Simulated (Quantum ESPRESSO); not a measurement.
## Electric field gradients in SnO2

```xyz
6
Lattice="4.7648 0.0000 0.0000 0.0000 4.7648 0.0000 0.0000 0.0000 3.2075" Properties=species:S:1:pos:R:3 pbc="T T T"
Sn     2.3824     2.3824     1.6038
Sn     0.0000     0.0000     0.0000
O      0.9245     3.8403     1.6038
O      3.8403     0.9245     1.6038
O      3.3069     3.3069     0.0000
O      1.4579     1.4579     0.0000
```
The geometry is a computed Materials Project entry, not a measured one. It is SnO2 in P4₂/mnm. Stability against distortions was not tested.

Convention: |Vzz| is the largest principal value, η_Q = (Vxx − Vyy)/Vzz, |C_Q| = |eQVzz/h|. Cores are frozen. Against all-electron runs on small test molecules, this scheme's |Vzz| missed by −2 to +6 % on O. Sn had no test against all-electron runs. Spin–orbit coupling is left out, a limit on Sn.

Quadrupole moments taken as inputs (sizes, barn, from the tables of PySCF and pymatgen): ¹⁷O 0.0256.

**Question.** What do the calculations give at each independent site (field gradients by the PAW reconstruction of the field gradient on a scalar-relativistic PBE ground state (a modified build of Quantum ESPRESSO, JTH datasets), 22.5 Ha, k-mesh 5×5×7 through Γ)?

**Answer.** 
| site | site symmetry | Vzz (a.u.) | η_Q | ∣C_Q∣ (MHz) |
|---|---|---|---|---|
| Sn (atoms 1, 2) | mmm | 0.527 | 0.84 | – |
| O (atoms 3, 4, 5, 6) | m2m | -1.118 | 0.13 | 6.73 (¹⁷O) |
